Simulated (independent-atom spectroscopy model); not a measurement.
**TiH: calculated X-ray and electron spectroscopy data**

Density 4.093 g/cm³ (from a DFT-relaxed cell); formula mass 48.9 g/mol; mass fractions Ti 97.9 %, H 2.1 %.

**Photoelectron survey.** Simulated without chemical shifts from Dirac-Slater cross sections, dipole angular factors and TPP-2M paths; analyser transmission is flat. The TPP-2M gap parameter is set to 0, which shortens the paths if the solid is an insulator. Listed are full shells bound by more than 14 eV, with kinetic energy above 150 eV and area above 1 % of the strongest (a doublet is listed only if both partners pass the cuts on binding and kinetic energy, and then whole if its stronger partner passes 1 %); Auger lines and the 2s levels of N, O and F are left out, and shallow levels are bands in real solids.

Conditions: photon energy 1253.6 eV, 54.7° between source and analyser.

Peaks as binding energy (eV) (assignment, relative intensity): 32.6 (Ti 3p, 21.2), 58.7 (Ti 3s, 10.9), 453.8 (Ti 2p3/2, 100.0), 460.2 (Ti 2p1/2, 51.2), 560.9 (Ti 2s, 48.9).

**Core-loss edges.** Simulated for a thin specimen: atoms × partial cross section (first Born approximation, Dirac-Hartree-Slater continuum), single scattering, no white lines or giant resonances. Listed are K, p, d and f edges from 35 to 3200 eV; where a pair is split by more than 0.35 of the window only the lower edge is given, and overlap of windows is ignored.

Conditions: 200 keV beam, collection semi-angle 20 mrad, window 100 eV.

```
edge (eV)  assignment  relative intensity  cross section (b)
      454     Ti L2,3               100.0               8020
```

**Electron-excited X-ray lines.** Calculated thin-foil intensities (RBEB ionisation, xraylib yields and rates) for an ideal detector. Only a fixed set of main lines is modelled (Kα, Kβ; from Sc Lℓ, Lη, Lα, Lβ1-4,6,15, Lγ1-3; from Gd Mα and Mβ, which are rough), and Siegbahn partners within 80 eV are merged at their weighted mean. Lines under 0.5 % are left out.

Conditions: 300 keV beam, spectrum up to 20 keV.

```tsv
energy (keV)	assignment	relative intensity
0.395	Ti Lℓ	8.7
0.401	Ti Lη	3.1
0.452	Ti Lα1,2	21.2
0.458	Ti Lβ1	7.8
0.529	Ti Lβ3,4	2.9
4.509	Ti Kα1,2	100.0
4.932	Ti Kβ1,3	13.0
```

**Photon attenuation.** Mixture-rule values, computed from tabulated elemental coefficients (Elam et al. 2002): photoabsorption, coherent and incoherent scattering.

```csv
hν (keV),μ/ρ (cm²/g),half-value layer (mm),photo (%),coherent (%),incoherent (%)
8.048,195.2,0.00868,99.4,0.6,0.0
12.7,55.92,0.0303,98.6,1.2,0.2
17.48,22.80,0.0743,97.4,2.1,0.5
30,4.877,0.347,92.9,4.4,2.8
40,2.174,0.779,87.4,6.2,6.4
69.6,0.5383,3.15,64.4,9.9,25.7
150,0.1669,10.1,18.9,7.9,73.2
300,0.1065,15.9,3.6,3.3,93.1
478,0.08554,19.8,1.2,1.6,97.2
511,0.08296,20.4,1.0,1.5,97.5
```
